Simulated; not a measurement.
The start is a relaxed SnO2 cell shaken by Gaussian noise of σ = 0.08 Å a coordinate. Cell shape, volume and atoms are optimised at zero target pressure with PBE (plane waves to 420 eV, PAW, scalar-relativistic). First-step values are on the input's coarse k-mesh.

Input (later rounds restart from its end on a renewed k-mesh):
Input:
```yaml
crystal:
  lattice:
    - [4.7897133715, 0, 0]
    - [0, 5.8236467523, 0]
    - [0, 0, 5.3058425952]
  atoms:
    - { symbol: Sn, position: [0.4773610063, 0.1668972488, 0.7561923076] }
    - { symbol: Sn, position: [-0.0109931981, 0.3328776771, 0.2450521701] }
    - { symbol: Sn, position: [0.4808888112, 0.8382160155, 0.214917798] }
    - { symbol: Sn, position: [-0.0178457538, 0.6698059291, 0.7452296239] }
    - { symbol: O, position: [0.2500341442, 0.3852692394, 0.9124927092] }
    - { symbol: O, position: [0.7293820544, 0.1084409464, 0.081074781] }
    - { symbol: O, position: [0.7980381328, 0.5769096075, 0.1089702131] }
    - { symbol: O, position: [0.3047585933, 0.8803169002, 0.9285018749] }
    - { symbol: O, position: [0.7681874011, 0.3878370904, 0.6012983919] }
    - { symbol: O, position: [0.2583911495, 0.0986426911, 0.4306350854] }
    - { symbol: O, position: [0.223262037, 0.61568931, 0.3928067222] }
    - { symbol: O, position: [0.7547737921, 0.9070893496, 0.6042419007] }
basis: { ecutwfc: 420, ecutrho_ratio: 4, xc_grid: 2, fft_grid_basis: typed }
kpoints: { mp_grid: { grid: [4, 3, 4] } }
hamiltonian:
  xc: pbe
  dispersion: none
  pseudopotentials: { paw: { folder: ./paw }, kind: paw }
scf: { occupations: { method: fermi_dirac, width: 0.05 } }
relax: { f_tol: 0.01, max_steps: 100, cell: { stress_tol: 0.02 } }
output: { forces: true, stress: true }
```

Problem. What pressure does the first self-consistent step give?

Solution. +9.4 GPa (positive: the cell is compressed).

Problem. How do the shortest distances between atoms change?

Solution. The closest pairs of elements (up to four, under 3.6 Å), start → end: O–Sn 1.76 → 2.06 Å; O–O 2.54 → 2.67 Å; Sn–Sn 3.10 → 3.28 Å.

Final structure:

```cif
data_O8Sn4
_chemical_formula_sum 'Sn4 O8'
_space_group_name_H-M_alt 'Pbcn'
_space_group_IT_number 60
_space_group_name_Hall '-P 2n 2ab'
_cell_length_a 4.78966
_cell_length_b 5.82389
_cell_length_c 5.30572
_cell_angle_alpha 90.000
_cell_angle_beta 90.000
_cell_angle_gamma 90.000
loop_
_atom_site_label
_atom_site_type_symbol
_atom_site_symmetry_multiplicity
_atom_site_Wyckoff_symbol
_atom_site_fract_x
_atom_site_fract_y
_atom_site_fract_z
_atom_site_occupancy
Sn1 Sn 4 c 0.00000 0.16509 0.75000 1
O1 O 8 d 0.23011 0.10711 0.42184 1
```

Final values are on a 6×5×5 k-mesh of the relaxed cell. No spin polarisation in the result.

The first start was generated by placing the elements on the sites of a structure type. Materials Project lists a structure of SnO2 in the same space group, Pbcn (No. 60); the sites were not compared with it, nor with measured phases. Known forms of SnO2 include space group No. 136.
